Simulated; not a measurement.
TiAl2:
```xyz
6
Lattice="0.0000 4.0566 4.6400 2.5863 0.0000 4.6400 2.5863 4.0566 0.0000" Properties=species:S:1:pos:R:3 pbc="T T T"
Al     1.2931     0.6802     2.3200
Al     1.2931     3.3764     2.3200
Al     2.5863     1.3481     4.6400
Al     2.5863     6.7651     4.6400
Ti     3.8794     6.0849     6.9599
Ti     2.5863     4.0566     4.6400
```

Relaxed with PBEsol. Special points in fractions of this cell's reciprocal vectors: Γ (0.000, 0.000, 0.000); Y (0.500, 0.000, 0.500); T (1.000, 0.500, 0.500); Z (0.500, 0.500, 0.000); Σ0 (0.000, 0.429, 0.429); U0 (1.000, 0.571, 0.571); C0 (0.500, 0.226, 0.726); A0 (0.500, 0.774, 0.274); L (0.500, 0.500, 0.500).

List the band energies nearest the Fermi level at these points for the unnamed program at the PBEsol level (PAW).

In eV from the Fermi level; about four levels below and three above (degenerate sets whole), none deeper than 8.9 eV; points with the same levels are listed once.

```json
[
 {"k": "Γ", "below": "-1.52 -0.97 -0.73 -0.61", "above": "0.08 0.47 1.61"},
 {"k": "Y", "below": "-1.28 -1.28 -1.15 -1.15", "above": "0.17 0.17 1.34 1.34"},
 {"k": "T", "below": "-0.41 -0.41 -0.24 -0.24", "above": "0.37 0.37 1.09 1.09"},
 {"k": "Z", "below": "-1.35 -1.35 -0.52 -0.52", "above": "0.17 0.17 1.13 1.13"},
 {"k": "Σ0", "below": "-4.12 -2.36 -0.93 -0.89", "above": "0.05 0.18 0.35"},
 {"k": "C0", "below": "-1.09 -1.09 -0.44 -0.44", "above": "0.26 0.26 1.44 1.44"},
 {"k": "L", "below": "-1.24 -0.87 -0.49 -0.13", "above": "0.36 0.49 1.36"}
]
```

Space group Fddd. The start of the workflow was typed in or built on a structure type; neither database checked (COD, Materials Project) lists it. COD files the formula under space group No. 65. Whether it is the stable phase at ambient conditions was not checked. Symmetry was held in the PBEsol relaxation. At this level the phase is dynamically unstable (imaginary phonons). The run is not spin-polarised.

Potentials: the earlier of the program's two PAW sets. The files were generated under PBE; for other functionals the program regenerates the frozen cores, and for LDA and PBEsol the local potential too.
